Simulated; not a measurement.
CsCdBr3 in space group P6_3/mmc (No. 194; Cs on 2d, Cd on 2a, Br on 6h) at seven volumes, plane-wave PAW LDA, shape and atoms relaxed at each. One row is withheld.

```tsv
V (Å³/atom)	P (GPa)	gap on the k-mesh (eV)
28.325	2.62	2.63
29.259	?	?
30.192	0.68	2.68
31.126	-0.01	2.70
32.060	-0.55	2.72
32.994	-0.99	2.73
33.928	-1.32	2.74
```

Task: Fit the shown pressures and predict the withheld one.

Result: P = (3/2)B₀(x^(7/2) − x^(5/2))[1 + (3/4)(B′ − 4)(x − 1)] with x = (V₀/V)^(2/3). Least squares on the six rows gives V₀ = 31.113 Å³/atom, B₀ = 20.5 GPa, B′ = 6.69. At V = 29.259, x = 1.0418 and P = 1.54 GPa. The run itself gave 1.55 GPa.

Task: Do the same for the gap.

Result: A parabola in y = ln(V/V₀) gives E_g = 2.70 + (0.6)y + (-2)y² eV; at y = -0.0614 that is 2.66 eV. The run gave 2.66 eV.

The first step of the workflow began from a Materials Project structure, measured or hypothetical; the Crystallography Open Database files this formula in space group No. 194, but the cells were not matched. Its standing as an ambient phase is unchecked. The cell was relaxed with LDA under the symmetry of its start; phonons on a q-mesh show no instability. Spin–orbit coupling is left out wherever it is not named.

Potentials: the later of the program's two PAW sets.
